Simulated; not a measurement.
## Is this AsS5 stable against decomposition?

Theory: DFT PBE, scalar-relativistic, plane waves, PAW. All cells share a 420 eV cutoff and Γ-centred k meshes spaced at most about 0.3 Å⁻¹ (about 0.25 or finer for metals, 2π included). No spin polarisation.

Formation energies are uncorrected and refer to the elements' standard structures at the same level.

These are static total energies at zero pressure. No dispersion correction is applied, so the spacing and binding between layers, chains or molecules are poorly described (As2S3 P2_1/c). In AsS5 P-62m an odd number of electrons in the primitive cell allows no gap without spin; a larger cell or a magnetic state could open one. The reference forms of As and S are held partly by dispersion forces, which this level lacks.

The competitors are the elements and 5 reference phases of this chemical system (from databases or known types: As2S3, As4S3, As4S5, As8S9, AsS), relaxed at the same level; other known phases may be missing.

The candidate was reached from: Mg5In type (P-62m).

Space group P-62m (No. 189). a = 5.891 Å, b = 5.891 Å, c = 3.549 Å, α = 90.00°, β = 90.00°, γ = 120.00°
```csv
atom,site,symmetry,x,y,z
As,1b,-62m,0.0000,0.0000,0.5000
S,3f,m2m,0.0000,0.6715,0.0000
S,2d,-6..,0.3333,0.6667,0.5000
```

The lowest competing mixture at this composition:

| phase | space group | source | share of atoms | ΔE_f (eV/atom) |
| --- | --- | --- | --- | --- |
| S | - | element | 0.5833 | -0.0011 |
| As2S3 | P2_1/c (No. 14) | COD | 0.4167 | -0.142 |

The lowest database cell of S (-0.0011) lies slightly below the reference, hence the non-zero entry.

Task: What are the hull's energy here, the candidate's formation energy and its margin?

Result: The hull lies at -0.060 eV/atom, the weighted sum of the last column. The candidate has 0.665 eV/atom, which is 0.73 eV/atom above it (0.72 eV/atom from unrounded values). The candidate matches no cell in the subsets of the Crystallography Open Database and the Materials Project at hand. The margin is far too high for a likely synthesis.
